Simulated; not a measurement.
An input:

Input:
```yaml
crystal:
  lattice:
    - [4.0001, 0.0, 0.0]
    - [0.0, 4.0001, 0.0]
    - [0.0, 0.0, 5.657]
  atoms:
    - { symbol: Ga, position: [0.0, 0.0, 0.0] }
    - { symbol: As, position: [0.5, 0.0, 0.249664] }
    - { symbol: Al, position: [0.5, 0.5, 0.5] }
    - { symbol: As, position: [0.0, 0.5, 0.750336] }
kpoints:
  mp_grid: { grid: [6, 6, 4] }
basis: { xc_grid: 2 }
hamiltonian:
  xc: pbesol
  pseudopotentials: { kind: paw }
scf:
  occupations: { method: gaussian, width: 0.05 }
relax:
  f_tol: 0.02
  max_steps: 150
  cell: {}
output: { eigenvalues: true }
```

Question: How many symmetry operations and irreducible k-points will the run report?

Answer: 8 operations, 30 of 144 k-points.

Question: With a cutoff of 420 eV, how many plane waves at Γ?

Answer: 1787.

It took about 17 core-seconds (a rough figure) on shared server cores.

Space group P-4m2. The start of the workflow was typed in or built on a structure type; neither database checked (COD, Materials Project) lists it. Its standing as an ambient phase is unchecked. The cell was relaxed with PBEsol under the symmetry of its start; its stability against distortions is not shown here.

Potentials: the later of the program's two PAW sets.

The program is a plane-wave DFT code.
